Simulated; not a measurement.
Structure search for LiAuS2

These are results of DFT PBE, scalar-relativistic, plane waves, PAW, not measurements. Settings: cutoff 420 eV, Γ-centred meshes spaced at most about 0.3 Å⁻¹, and about 0.25 Å⁻¹ or finer for metals (2π included), Gaussian smearing. No spin polarisation.

The zero of energy is the elements' standard structures at the same level; no fitted shifts are applied.

Temperature and zero-point effects are left out. Only the structures computed here compete, so a lower one can exist. Spin–orbit coupling, which can matter for Au, is left out. The reference form of S is held partly by dispersion forces, which this level lacks.

Invented guesses were relaxed alike, and ends that match in structure were merged. ΔE counts from the first row. Coordination counts S atoms around Au and Li (those within 1.25 times the shortest such distance or 1.15 times the sum of covalent radii, 1.27 where that leaves under three; the shortest distance is added where it exceeds 1.18 times the sum of covalent radii). The ends were matched against large subsets of the Crystallography Open Database and the Materials Project, so a missing match doesn't prove that a structure is unreported.

```
#            reached from  type and space group  atoms  Å³/atom           coordination  ΔE (meV/atom)  gap on mesh (eV)  in databases
1    LiBiS2 type (P4/mmm)      P4/mmm (No. 123)      4     16.9             Li 6, Au 6              0              0.00      no match
2      LiRhO2 type (R-3m)        R-3m (No. 166)      4     17.7             Li 6, Au 6             62              0.00      no match
3  CsGdS2 type (P6_3/mmc)    P6_3/mmc (No. 194)      8     18.3             Li 6, Au 6             87              0.00      no match
4   AlTlSe2 type (I4/mcm)      I4/mcm (No. 140)      8     18.6  Li 8 from 3.0 Å, Au 4            213              0.00      no match
```

The lowest: Space group P4/mmm (No. 123), tetragonal, a = 3.662 Å, c = 5.054 Å. Li is surrounded by 6 S at 2.53–2.59 Å; around S on its first site lie 2 Au at 2.53 Å and 4 Li at 2.59 Å; S on its second site has 2 Li at 2.53 Å and 4 Au at 2.59 Å; around Au lie 6 S at 2.53–2.59 Å. Its energy over the elements is −0.33 eV/atom. Whether it is stable depends on the other phases of the system, which aren't compared here. An observed structure of this formula, if there is one, may be missing.

```yaml
crystal:
  lattice:
    - [3.66249, 0.00000, 0.00000]
    - [0.00000, 3.66249, 0.00000]
    - [0.00000, 0.00000, 5.05442]
  atoms:
    - { symbol: Li, position: [0.00000, 0.00000, 0.00000] }
    - { symbol: S, position: [0.50000, 0.50000, 0.00000] }
    - { symbol: S, position: [0.00000, 0.00000, 0.50000] }
    - { symbol: Au, position: [0.50000, 0.50000, 0.50000] }
```

The second: Space group R-3m (No. 166), trigonal, a = 3.725 Å, c = 17.684 Å. Around Li lie 6 S at 2.64 Å; S has 3 Au at 2.57 Å and 3 Li at 2.64 Å; Au has 6 S at 2.57 Å. Counting S atoms around Au and Li, the first and the second both have Li 6, Au 6. Cells relaxed within their symmetry can be saddle points.

```cif
data_structure
_symmetry_space_group_name_H-M 'P 1'
_symmetry_Int_Tables_number 1
_cell_length_a 6.2747
_cell_length_b 6.2747
_cell_length_c 6.2747
_cell_angle_alpha 34.535
_cell_angle_beta 34.535
_cell_angle_gamma 34.535
_cell_volume 70.84
loop_
_atom_site_label
_atom_site_type_symbol
_atom_site_fract_x
_atom_site_fract_y
_atom_site_fract_z
_atom_site_occupancy
Li1 Li 0.50000 0.50000 0.50000 1
S1 S 0.25367 0.25367 0.25367 1
S2 S 0.74633 0.74633 0.74633 1
Au1 Au 0.00000 0.00000 0.00000 1
```

Some types were kept out of the candidates beforehand, so the set may lack a known form.
